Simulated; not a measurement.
K$_{2}$PtC$_{2}$:
```cif
data_C2K2Pt
_chemical_formula_sum 'K2 Pt1 C2'
_space_group_name_H-M_alt 'P 1'
_space_group_IT_number 1
_cell_length_a 5.09782
_cell_length_b 5.09782
_cell_length_c 5.19088
_cell_angle_alpha 90.000
_cell_angle_beta 90.000
_cell_angle_gamma 120.000
loop_
_space_group_symop_operation_xyz
  'x, y, z'
loop_
_atom_site_label
_atom_site_type_symbol
_atom_site_fract_x
_atom_site_fract_y
_atom_site_fract_z
_atom_site_occupancy
K1 K 0.33333 0.66667 0.77455 1
K2 K 0.66667 0.33333 0.22545 1
Pt1 Pt 0.00000 0.00000 0.50000 1
C1 C 0.00000 0.00000 0.87734 1
C2 C 0.00000 0.00000 0.12266 1
```

Relaxed with PBEsol.

Which orbitals make up the states near the band edges at the PBEsol level (PAW)?

Top 1 eV of the valence band: Pt 5d 55 %, C 2p 41 %. Bottom 1 eV of the conduction band: C 2p 36 %, K 4s 32 %, Pt 5d 6 %, outside the projected shells 23 %. Projections are on Löwdin-orthogonalised atomic valence shells; empty p or d shells of many metals are not among them.

Tabulate the density of states.

States/eV per cell of 5 atoms, in 0.25 eV bins, energy from the valence-band maximum.

| E (eV) | total | Pt 5d | C 2p | K 4s |
|---|---|---|---|---|
| -7.85 | 0.99 | 0.26 | 0.37 | 0.01 |
| -7.60 | 0.71 | 0.19 | 0.29 | 0.00 |
| -7.35 | 0.70 | 0.19 | 0.30 | 0.01 |
| -7.10 | 0.74 | 0.20 | 0.34 | 0.01 |
| -6.85 | 0.96 | 0.28 | 0.47 | 0.01 |
| -6.60 | 0.88 | 0.28 | 0.46 | 0.01 |
| -6.35 | 0.00 | 0.00 | 0.00 | 0.00 |
| -6.10 | 0.00 | 0.00 | 0.00 | 0.00 |
| -5.85 | 0.00 | 0.00 | 0.00 | 0.00 |
| -5.60 | 0.00 | 0.00 | 0.00 | 0.00 |
| -5.35 | 0.08 | 0.00 | 0.04 | 0.00 |
| -5.10 | 0.80 | 0.01 | 0.38 | 0.00 |
| -4.85 | 0.82 | 0.03 | 0.41 | 0.01 |
| -4.60 | 0.72 | 0.05 | 0.38 | 0.01 |
| -4.35 | 0.67 | 0.11 | 0.37 | 0.01 |
| -4.10 | 5.31 | 1.96 | 3.11 | 0.07 |
| -3.85 | 3.49 | 1.23 | 2.06 | 0.04 |
| -3.60 | 3.68 | 0.95 | 2.27 | 0.07 |
| -3.35 | 3.43 | 0.75 | 2.31 | 0.12 |
| -3.10 | 2.28 | 0.31 | 1.70 | 0.07 |
| -2.85 | 1.74 | 0.08 | 1.29 | 0.07 |
| -2.60 | 2.26 | 1.02 | 0.89 | 0.08 |
| -2.35 | 2.54 | 1.60 | 0.50 | 0.22 |
| -2.10 | 3.32 | 1.70 | 0.67 | 0.37 |
| -1.85 | 4.90 | 2.68 | 0.65 | 0.34 |
| -1.60 | 10.34 | 8.72 | 0.38 | 0.17 |
| -1.35 | 9.72 | 8.33 | 0.89 | 0.04 |
| -1.10 | 1.40 | 0.76 | 0.57 | 0.02 |
| -0.85 | 1.31 | 0.70 | 0.54 | 0.02 |
| -0.60 | 1.41 | 0.74 | 0.59 | 0.03 |
| -0.35 | 2.17 | 1.19 | 0.89 | 0.03 |
| -0.10 | 1.62 | 0.94 | 0.64 | 0.01 |
| 0.15 | 0.00 | 0.00 | 0.00 | 0.00 |
| 0.40 | 0.00 | 0.00 | 0.00 | 0.00 |
| 0.65 | 0.00 | 0.00 | 0.00 | 0.00 |
| 0.90 | 0.04 | 0.00 | 0.01 | 0.02 |
| 1.15 | 0.39 | 0.01 | 0.15 | 0.15 |
| 1.40 | 0.78 | 0.04 | 0.29 | 0.26 |
| 1.65 | 0.90 | 0.07 | 0.32 | 0.28 |
| 1.90 | 1.15 | 0.07 | 0.39 | 0.33 |
| 2.15 | 2.61 | 0.11 | 0.82 | 0.85 |
| 2.40 | 2.77 | 0.11 | 0.79 | 0.92 |
| 2.65 | 1.44 | 0.08 | 0.42 | 0.35 |
| 2.90 | 1.38 | 0.07 | 0.33 | 0.41 |
| 3.15 | 1.35 | 0.07 | 0.28 | 0.41 |
| 3.40 | 1.72 | 0.08 | 0.28 | 0.58 |
| 3.65 | 1.89 | 0.06 | 0.21 | 0.73 |
| 3.90 | 2.42 | 0.05 | 0.31 | 0.77 |
| 4.15 | 2.83 | 0.06 | 0.42 | 0.68 |
| 4.40 | 1.98 | 0.04 | 0.24 | 0.34 |
| 4.65 | 2.30 | 0.04 | 0.29 | 0.65 |
| 4.90 | 1.94 | 0.04 | 0.27 | 0.47 |
| 5.15 | 3.09 | 0.13 | 0.49 | 0.64 |
| 5.40 | 5.45 | 0.20 | 0.79 | 0.63 |
| 5.65 | 6.37 | 0.26 | 1.10 | 0.39 |

Space group P-3m1. The first step of the workflow began from a Materials Project structure, measured or hypothetical; the Crystallography Open Database copy checked does not list it. Its standing as an ambient phase is unchecked. Symmetry was held in the PBEsol relaxation; its stability against distortions is not shown here. The run is not spin-polarised. Spin–orbit coupling is left out wherever it is not named.

Potentials: the later of the program's two PAW sets.
